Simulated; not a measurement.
Ga (α-Ga, space group No. 64) at seven volumes, LDA in a plane-wave PAW code, shape and atoms relaxed at each. One row is withheld.

```tsv
V (Å³/atom)	P (GPa)
16.718	?
17.270	4.77
17.821	2.17
18.372	0.00
18.923	-1.81
19.474	-3.31
20.025	-4.56
```

Fit the shown pressures and predict the withheld one.

Third-order Birch–Murnaghan: P = (3/2)B₀(x^(7/2) − x^(5/2))[1 + (3/4)(B′ − 4)(x − 1)] with x = (V₀/V)^(2/3). Least squares on the six rows gives V₀ = 18.372 Å³/atom, B₀ = 65.89 GPa, B′ = 5.09. At V = 16.718, x = 1.0649 and P = 7.91 GPa. The run itself gave 7.90 GPa.

Space group Cmce (α-Ga). The LDA relaxation kept the symmetry of its start.

Potentials: the earlier of the program's two PAW sets. The files were generated under PBE; for other functionals the program regenerates the frozen cores, and for LDA and PBEsol the local potential too.
